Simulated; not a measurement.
Given:

RbHoS$_{2}$:
```xyz
4
Lattice="2.0068 1.1586 7.5316 -2.0068 1.1586 7.5316 0.0000 -2.3173 7.5316" Properties=species:S:1:pos:R:3 pbc="T T T"
Ho     0.0000     0.0000    11.2975
S      0.0000     0.0000     5.2103
S      0.0000     0.0000    17.3847
Rb     0.0000     0.0000     0.0000
```
The run is spin-polarised, in the one order tried: ferromagnetic.

This is the PBEsol-relaxed structure.

All from the unnamed program at the PBEsol level (PAW), unless another level is named. Predict the Born charges (a third of the trace).

Ho +3.21, S -2.27, Rb +1.34 e.

Space group R-3m. The workflow started from an entry of the Crystallography Open Database (COD, 293 K). Whether it is the stable phase at ambient conditions was not checked. The PBEsol relaxation kept the symmetry of its start; whether a distortion lowers the energy is not shown. Spin order of the final state: ferromagnetic, the only order run, not a proven ground state. The cell computed holds one magnetic atom, so no antiferromagnetic order was within reach. Caveat: open 4f shells can settle in a state that is not the lowest. No Hubbard U is applied. Scalar-relativistic: spin–orbit coupling is off unless named, which matters more the heavier the elements.

Potentials: the later of the program's two PAW sets.
